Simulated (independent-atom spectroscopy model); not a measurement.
# Ion backscattering of CdFe₄NiO₈

Material: CdFe₄NiO₈, density 5.3 g/cm³ (from a DFT-relaxed cell). Calculated for a thin film: kinematic factor at the mean atomic weight, Rutherford cross section in the laboratory frame with L'Ecuyer screening, area = atoms × cross section. Energy loss, isotope splitting and nuclear resonances are left out, resolution is ideal, and atoms about as light as the ion give no peak.

Conditions: 2 MeV ⁴He ions, scattering angle 150°.

```
energy (keV)  assignment  relative intensity  kinematic factor  cross section (b/sr)
         770           O                17.1            0.3848                0.0850
        1530          Fe               100.0            0.7649                 0.993
        1550          Ni                29.0            0.7750                  1.15
        1751          Cd                85.4            0.8755                  3.39
```
